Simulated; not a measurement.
**Is this NaCuH4 stable against decomposition?**

These are results of DFT PBE, scalar-relativistic, plane waves, PAW, not measurements. Settings: cutoff 420 eV, Γ-centred meshes spaced at most about 0.3 Å⁻¹ (2π included), Gaussian smearing. No spin polarisation.

Formation energies are uncorrected and refer to the elements' standard structures at the same level (H₂ as a molecule).

Temperature and zero-point effects are left out. With hydrogen, zero-point motion can shift formation energies by some tens of meV/atom.

The competitors are the elements and 3 reference phases of this chemical system (from databases or known types: CuH, NaCu, NaH), relaxed at the same level; other known phases may be missing.

The candidate was reached from: a relaxed cell, shaken at random and relaxed again.

```cif
data_structure
_symmetry_space_group_name_H-M 'C2/c'
_symmetry_Int_Tables_number 15
_cell_length_a 6.1506
_cell_length_b 5.4482
_cell_length_c 9.9297
_cell_angle_alpha 90.000
_cell_angle_beta 90.342
_cell_angle_gamma 90.000
_cell_volume 332.74
loop_
_atom_site_label
_atom_site_type_symbol
_atom_site_symmetry_multiplicity
_atom_site_Wyckoff_symbol
_atom_site_fract_x
_atom_site_fract_y
_atom_site_fract_z
_atom_site_occupancy
Na1 Na 4 e 0.50000 0.50238 0.75000 1
Cu1 Cu 4 d 0.25000 0.25000 0.50000 1
H1 H 8 f 0.26143 0.81982 0.49998 1
H2 H 8 f 0.25041 0.75158 0.84513 1
```

Question: Where does it stand against these competitors?

Answer: Not stable. Its formation energy is 0.064 eV/atom. The lowest competing mixture at this composition is this:

| phase | space group | source | share of atoms | ΔE_f (eV/atom) |
| --- | --- | --- | --- | --- |
| Cu | - | element | 0.1667 | -0.0001 |
| H₂ gas | - | element | 0.5000 | 0.000 |
| NaH | Fm-3m (No. 225) | COD | 0.3333 | -0.196 |

The lowest database cell of Cu (-0.0001) lies slightly below the reference, hence the non-zero entry.

The mixture lies at -0.065 eV/atom, and the candidate lies 129 meV/atom above it. The candidate matches no cell in the subsets of the Crystallography Open Database and the Materials Project at hand. At finite temperature the entropy of the gas favours decomposition further. It holds H–H pairs as short as in free H₂ molecules (shortest 0.77 Å).
